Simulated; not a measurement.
According to the unnamed program at the PBEsol level (PAW), Bi in the fcc (Cu type) structure (Fm-3m) relaxes to a = 4.947 Å. Bi has 12 nearest neighbours from 3.50 Å (cuboctahedral).

Electronic character: metallic (no gap). Gap from PBEsol with spin–orbit coupling: none (metallic).

The bulk modulus is 58.5 GPa. The relaxed-ion elastic constants in GPa are C11 = 51.5, C12 = 62.3, C44 = 7.2.

The start of the workflow was typed in or built on a structure type; neither database checked (COD, Materials Project) lists it. It is not the phase usual at ambient conditions (space group No. 166). The cell was relaxed with PBEsol under the symmetry of its start. At this level the phase is mechanically unstable. As this level gives no gap, shear constants depend on the k-mesh and smearing (Fermi–Dirac, 0.1 eV here). Spin–orbit coupling is left out wherever it is not named.

Potentials: the earlier of the program's two PAW sets. The files were generated under PBE; for other functionals the program regenerates the frozen cores, and for LDA and PBEsol the local potential too.
